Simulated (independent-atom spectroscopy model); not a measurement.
Electron backscattering and penetration of EuSnF₇

Material: EuSnF₇, density 4.777 g/cm³ (from a DFT-relaxed cell). Monte Carlo simulation with 6000 electron tracks, free-atom Dirac elastic cross sections and the Joy-Luo stopping power; no straggling, secondaries or channelling.

Beam tilt 45° from the normal.

```csv
beam (keV),backscatter coefficient,mean exit energy / beam energy,depth holding 99 % of tracks (nm),median deposition depth (nm),radius holding 90 % of exits (nm)
2,0.38,0.70,54,14,29
10,0.42,0.74,600,170,350
25,0.43,0.75,2700,760,1600
```

Run: 1.0 s of CPU time on 1 thread of Intel(R) Xeon(R) Processor @ 2.60GHz (shared host), peak memory 0.87 GiB.
